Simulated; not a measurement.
Cu₂Se:
```xyz
3
Lattice="0.0000 2.9018 2.9018 2.9018 0.0000 2.9018 2.9018 2.9018 0.0000" Properties=species:S:1:pos:R:3 pbc="T T T"
Cu     4.3527     4.3527     4.3527
Cu     2.9018     2.9018     2.9018
Se     0.0000     0.0000     0.0000
```

Relaxed with PBE.

Which orbitals make up the states near the Fermi level in plane-wave PAW PBE?

Within 0.5 eV of the Fermi level: Se 4p 45 %, Cu 3d 45 %, Cu 4s 7 %. Projections are on Löwdin-orthogonalised atomic valence shells; empty p or d shells of many metals are not among them.

Tabulate the density of states.

States/eV per cell of 3 atoms, in 0.25 eV bins, energy from the Fermi level.

```
E (eV)  total  Cu 3d  Se 4p  Cu 4s
------  -----  -----  -----  -----
-7.85    0.00   0.00   0.00   0.00
-7.60    0.00   0.00   0.00   0.00
-7.35    0.00   0.00   0.00   0.00
-7.10    0.00   0.00   0.00   0.00
-6.85    0.24   0.01   0.13   0.09
-6.60    0.86   0.06   0.47   0.31
-6.35    2.52   0.24   1.36   0.83
-6.10    2.89   0.34   1.57   0.89
-5.85    0.66   0.12   0.33   0.17
-5.60    0.31   0.08   0.14   0.06
-5.35    0.57   0.13   0.34   0.08
-5.10    1.58   0.39   1.00   0.15
-4.85    1.86   0.59   1.10   0.14
-4.60    3.55   1.49   1.84   0.17
-4.35    8.32   4.15   3.95   0.12
-4.10    0.64   0.20   0.41   0.01
-3.85    0.00   0.00   0.00   0.00
-3.60    1.11   0.91   0.02   0.18
-3.35    3.56   3.08   0.05   0.40
-3.10   16.74  16.11   0.17   0.26
-2.85    5.38   4.86   0.34   0.09
-2.60    9.83   8.58   0.94   0.11
-2.35    3.38   3.04   0.25   0.01
-2.10    0.05   0.04   0.00   0.00
-1.85    7.58   7.36   0.12   0.03
-1.60   16.15  15.42   0.39   0.18
-1.35    6.23   5.28   0.51   0.23
-1.10    2.64   1.91   0.58   0.08
-0.85    2.22   1.39   0.68   0.07
-0.60    2.03   1.11   0.78   0.05
-0.35    1.99   0.97   0.92   0.03
-0.10    1.13   0.49   0.60   0.01
0.15     0.16   0.04   0.03   0.08
0.40     0.27   0.05   0.05   0.14
0.65     0.38   0.06   0.08   0.19
0.90     0.56   0.07   0.13   0.28
1.15     0.87   0.08   0.20   0.43
1.40     1.15   0.10   0.28   0.55
1.65     1.33   0.10   0.30   0.62
1.90     1.27   0.08   0.25   0.58
2.15     0.99   0.06   0.19   0.44
2.40     0.70   0.05   0.15   0.31
2.65     0.30   0.03   0.07   0.14
2.90     0.15   0.01   0.03   0.07
3.15     1.12   0.06   0.23   0.50
3.40     1.52   0.07   0.29   0.68
3.65     1.58   0.06   0.28   0.72
3.90     1.70   0.06   0.32   0.74
4.15     1.41   0.04   0.26   0.55
4.40     0.97   0.02   0.14   0.27
4.65     1.09   0.02   0.07   0.08
4.90     2.65   0.04   0.25   0.29
```

Space group F-43m. The workflow started from an entry of the Crystallography Open Database (COD). Whether it is the stable phase at ambient conditions was not checked. The cell was relaxed with PBE under the symmetry of its start; whether a distortion lowers the energy is not shown. No spin polarisation was allowed. Spin–orbit coupling is left out wherever it is not named.

Potentials: the later of the program's two PAW sets.
